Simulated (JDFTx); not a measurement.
An input for a modified build of JDFTx (Ba(100), CANDLE, water, 2 M KCl; bohr, hartree) and the course of its log:

```
lattice \
  8.6392206539 0.0000000000 0.0000000000 \
  0.0000000000 8.6392206539 0.0000000000 \
  0.0000000000 0.0000000000 48.5659614029
coords-type Lattice
ion Ba 0.5000000000 0.5000000000 -0.1857047108 0
ion Ba 0.0000000000 0.0000000000 -0.0628923150 0
ion Ba 0.5000000000 0.5000000000 0.0628923150 0
ion Ba 0.0000000000 0.0000000000 0.1857047108 0
ion-species pseudo/ba_pbe_v1.upf
elec-cutoff 20 100
elec-ex-corr gga-PBE
coulomb-interaction Slab 001
coulomb-truncation-embed 0 0 0
kpoint-folding 6 6 1
elec-smearing Fermi 0.01
elec-n-bands 30
target-mu -0.029032
electronic-scf nIterations 100 energyDiffThreshold 1e-07
fluid LinearPCM
pcm-variant CANDLE
fluid-solvent H2O
fluid-cation K+ 2
fluid-anion Cl- 2
fluid-minimize nIterations 400 knormThreshold 1e-12
wavefunction read f0.wfns
elec-initial-eigenvals f0.eigenvals
elec-initial-fillings read f0.fillings
fluid-initial-state f0.fluidState
dump-name f0_u0.$VAR
dump End State Ecomponents EigStats BandEigs Forces ElecDensity IonicPositions Fillings Kpoints Dtot FluidDebug BoundCharge FluidDensity
```

```
[one cycle in 5 is shown, and the last three; fluid-solver lines are left out]
	FillingsUpdate:  mu: -0.029032000  nElectrons: 48.335487
SCF: Cycle:  0   G: -98.582653201761559   dG: +2.982e+00   |Residual|: 1.875e-01   |deigs|: 6.160e-08
	FillingsUpdate:  mu: -0.029032000  nElectrons: 59.288929
SCF: Cycle:  5   G: -80.136432727910133   dG: +8.741e+00   |Residual|: 4.783e-01   |deigs|: 3.240e-02
	FillingsUpdate:  mu: -0.029032000  nElectrons: 54.162927
SCF: Cycle: 10   G: -90.050756597292533   dG: -1.293e+00   |Residual|: 3.257e-01   |deigs|: 2.779e-03
	FillingsUpdate:  mu: -0.029032000  nElectrons: 55.738844
SCF: Cycle: 15   G: -86.231930745318152   dG: +1.448e+00   |Residual|: 3.595e-01   |deigs|: 2.189e-03
	FillingsUpdate:  mu: -0.029032000  nElectrons: 52.799321
SCF: Cycle: 20   G: -92.837080285931194   dG: -1.090e+01   |Residual|: 3.055e-01   |deigs|: 2.397e-02
	FillingsUpdate:  mu: -0.029032000  nElectrons: 47.246991
SCF: Cycle: 25   G: -99.975206798391483   dG: -5.292e-01   |Residual|: 1.711e-01   |deigs|: 1.116e-02
	FillingsUpdate:  mu: -0.029032000  nElectrons: 43.050717
SCF: Cycle: 30   G: -101.590714766362979   dG: +7.474e-03   |Residual|: 1.100e-01   |deigs|: 3.637e-03
	FillingsUpdate:  mu: -0.029032000  nElectrons: 41.656220
SCF: Cycle: 35   G: -101.597454923460404   dG: -1.541e-01   |Residual|: 7.265e-02   |deigs|: 1.598e-02
	FillingsUpdate:  mu: -0.029032000  nElectrons: 35.637509
SCF: Cycle: 40   G: -101.391725398244006   dG: +5.817e-03   |Residual|: 1.690e-01   |deigs|: 5.904e-03
	FillingsUpdate:  mu: -0.029032000  nElectrons: 35.988527
SCF: Cycle: 45   G: -101.373673592644607   dG: -2.479e-03   |Residual|: 1.631e-01   |deigs|: 3.777e-03
	FillingsUpdate:  mu: -0.029032000  nElectrons: 43.214306
SCF: Cycle: 50   G: -101.466463924475164   dG: -1.230e-01   |Residual|: 4.192e-02   |deigs|: 1.552e-03
	FillingsUpdate:  mu: -0.029032000  nElectrons: 40.926465
SCF: Cycle: 55   G: -101.551241594290531   dG: -2.934e-03   |Residual|: 5.685e-02   |deigs|: 2.035e-03
	FillingsUpdate:  mu: -0.029032000  nElectrons: 49.635722
SCF: Cycle: 60   G: -97.373070568279616   dG: +3.316e+00   |Residual|: 1.866e-01   |deigs|: 1.940e-02
	FillingsUpdate:  mu: -0.029032000  nElectrons: 44.472749
SCF: Cycle: 65   G: -101.022175709206635   dG: +4.937e-01   |Residual|: 6.138e-02   |deigs|: 2.293e-02
	FillingsUpdate:  mu: -0.029032000  nElectrons: 42.476322
SCF: Cycle: 70   G: -101.617258728821980   dG: +5.301e-02   |Residual|: 3.285e-02   |deigs|: 3.489e-03
	FillingsUpdate:  mu: -0.029032000  nElectrons: 40.658703
SCF: Cycle: 75   G: -101.514338969106660   dG: +9.084e-02   |Residual|: 4.454e-02   |deigs|: 1.077e-02
	FillingsUpdate:  mu: -0.029032000  nElectrons: 41.457204
SCF: Cycle: 80   G: -101.608251876371511   dG: -1.059e-01   |Residual|: 3.066e-02   |deigs|: 4.619e-03
	FillingsUpdate:  mu: -0.029032000  nElectrons: 42.288800
SCF: Cycle: 85   G: -101.679504255943215   dG: -1.643e-02   |Residual|: 3.715e-02   |deigs|: 1.518e-03
	FillingsUpdate:  mu: -0.029032000  nElectrons: 41.012633
SCF: Cycle: 90   G: -101.551162764561127   dG: -7.924e-03   |Residual|: 4.937e-02   |deigs|: 7.055e-04
	FillingsUpdate:  mu: -0.029032000  nElectrons: 41.311990
SCF: Cycle: 95   G: -101.620686987132444   dG: -1.640e-03   |Residual|: 4.250e-02   |deigs|: 8.223e-04
	FillingsUpdate:  mu: -0.029032000  nElectrons: 46.420502
SCF: Cycle: 97   G: -99.503802216972872   dG: +9.846e-01   |Residual|: 1.347e-01   |deigs|: 7.595e-03
	FillingsUpdate:  mu: -0.029032000  nElectrons: 44.556115
SCF: Cycle: 98   G: -100.892637664437032   dG: -1.389e+00   |Residual|: 7.805e-02   |deigs|: 1.109e-02
	FillingsUpdate:  mu: -0.029032000  nElectrons: 45.991979
SCF: Cycle: 99   G: -100.257217489001846   dG: +6.354e-01   |Residual|: 1.064e-01   |deigs|: 5.719e-03
SCF: None of the convergence criteria satisfied after 100 iterations.
IonicMinimize: Iter:   0  G: -100.257217489001846  |grad|_K:  0.000e+00
IonicMinimize: Converged (|grad|_K<1.000000e-04).
```

This run gave no converged result. The electronic loop ended without meeting its threshold, so the last energy, electron count and forces aren't results.
